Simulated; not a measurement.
**How the vibrations of ScPd change with volume**

Theory: DFT PBEsol, scalar-relativistic, plane waves, PAW. Plane waves to 420 eV; Γ-centred k mesh 12×12×12; Fermi-Dirac smearing of 0.15 eV. No spin polarisation. Phonons by linear response, acoustic sum rule imposed.

Equilibrium structure at this level:
```
Sc Pd
1.0
     3.26786    0.00000    0.00000
     0.00000    3.26786    0.00000
     0.00000    0.00000    3.26786
Sc Pd
1 1
Direct
  0.50000 0.50000 0.50000
  0.00000 0.00000 0.00000
```

In a metal, frequencies depend on the k mesh and the smearing, soft modes most.


Question: Give the optical frequencies at Γ (cm⁻¹) at the three volumes and the mode Grüneisen parameters.

Answer:
| 0.98 V | V | 1.02 V | γ | degeneracy |
| --- | --- | --- | --- | --- |
| 177 | 168 | 159 | 2.57 | 3 |

Question: What pressures hold the two strained cells, and what bulk modulus follows?

Answer: 2.60 GPa at 0.98 V and -2.33 GPa at 1.02 V, so B = −dP/d ln V ≈ 123 GPa.

Run times: 6 of the runs behind this needed 2.9 to 37 s of wall time each (median 22 s), on one thread of Arm Neoverse V1. The hosts were shared with other jobs. The program was a development build.
